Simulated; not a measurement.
Starting cell, MgSe (rock salt):

```
CELL_PARAMETERS angstrom
      0.00000     5.47223     5.47223
      2.73611     0.00000     2.73611
      2.73611     2.73611     0.00000
ATOMIC_POSITIONS crystal
  Se 0.00000 0.00000 0.00000
  Se 0.50000 0.00000 0.00000
  Mg 0.25000 0.50000 0.50000
  Mg 0.75000 0.50000 0.50000
```

Scan: atom 3 (Mg, nearest neighbour Se at 2.736 Å; its periodic images, 3.9 Å or more away, move with it) is displaced along Cartesian x, direction (1.000, 0.000, 0.000) in Cartesian axes, by s. The other atoms stay.

Method: r2SCAN (plane waves to 500 eV, PAW, scalar-relativistic). k mesh 4×8×8 (Γ-centred), Fermi-Dirac smearing 0.05 eV. F∥ is the force on the atom along that direction. MgSe was relaxed with its symmetry unable to fall.

```json
[
 {"s (Å)": "-0.270", "F∥ (eV/Å)": "1.276"},
 {"s (Å)": "-0.216", "F∥ (eV/Å)": "0.947"},
 {"s (Å)": "-0.162", "F∥ (eV/Å)": "0.669"},
 {"s (Å)": "-0.108", "F∥ (eV/Å)": "0.426"},
 {"s (Å)": "-0.054", "F∥ (eV/Å)": "0.207"},
 {"s (Å)": "0.000", "F∥ (eV/Å)": "0.000"},
 {"s (Å)": "0.054", "F∥ (eV/Å)": "-0.207"},
 {"s (Å)": "0.108", "F∥ (eV/Å)": "-0.426"},
 {"s (Å)": "0.162", "F∥ (eV/Å)": "-0.669"},
 {"s (Å)": "0.216", "F∥ (eV/Å)": "-0.947"},
 {"s (Å)": "0.270", "F∥ (eV/Å)": "-1.276"}
]
```

Task: What is the force constant k = d²E/ds² of this move at s = 0?

Result: 3.80 eV/Å². The forces along the line at the two nearest points give (0.207 − (-0.207)) / (2·0.054) = 3.83 eV/Å²; the next pair corrects for the finite step.

(For displaced atoms, the force is minus the slope of the energy, and its curvature is a force constant, which sets phonon frequencies.)
